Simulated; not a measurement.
Fe4N:
```xyz
5
Lattice="3.6878 0.0000 0.0000 0.0000 3.6878 0.0000 0.0000 0.0000 3.6878" Properties=species:S:1:pos:R:3 pbc="T T T"
Fe     0.0000     1.8439     1.8439
Fe     1.8439     0.0000     1.8439
Fe     1.8439     1.8439     0.0000
Fe     0.0000     0.0000     0.0000
N      1.8439     1.8439     1.8439
```
The run started spin-polarised and ended ferromagnetic.

This is the PBEsol-relaxed structure.

**Question.** All from DFT-PBEsol with PAW potentials, unless another level is named. Predict the electronic character.

**Answer.** metallic (no gap).

**Question.** Next, the density of states at the Fermi level?

**Answer.** 1.3 states/eV per atom (mean over ±0.08 eV).

Space group Pm-3m. The first step of the workflow began from a Materials Project structure; the cell is the antiperovskite structure of γ′-Fe4N. Whether it is the stable phase at ambient conditions was not checked. The cell was relaxed with PBEsol under the symmetry of its start; whether a distortion lowers the energy is not shown. Magnetic state: ferromagnetic, chosen from 5 collinear starts compared on coarse meshes (ties went to the first, and starts can fall back to one state), not a proven ground state. No Hubbard U is applied.

Potentials: the later of the program's two PAW sets.
